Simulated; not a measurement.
Input:

RbI:
```cif
data_I4Rb4
_chemical_formula_sum 'Rb4 I4'
_space_group_name_H-M_alt 'Fm-3m'
_space_group_IT_number 225
_space_group_name_Hall '-F 4 2 3'
_cell_length_a 7.48810
_cell_length_b 7.48810
_cell_length_c 7.48810
_cell_angle_alpha 90.000
_cell_angle_beta 90.000
_cell_angle_gamma 90.000
loop_
_atom_site_label
_atom_site_type_symbol
_atom_site_symmetry_multiplicity
_atom_site_Wyckoff_symbol
_atom_site_fract_x
_atom_site_fract_y
_atom_site_fract_z
_atom_site_occupancy
Rb1 Rb 4 a 0.00000 0.00000 0.00000 1
I1 I 4 b 0.50000 0.50000 0.50000 1
```
(The calculation used a cell of 2 atoms; values per cell refer to that cell.)

This is the PBE-relaxed structure.

Problem. All from PBE in a plane-wave PAW code, unless another level is named. Estimate the Poisson's ratio.

Solution. 0.28.

Problem. Next, the vibrational entropy at 300 K?

Solution. 61.2 J/(K·mol of atoms).

The PBE relaxation kept the symmetry of its start; phonons on a q-mesh show no instability. Spin–orbit coupling is left out wherever it is not named.

Potentials: the later of the program's two PAW sets.
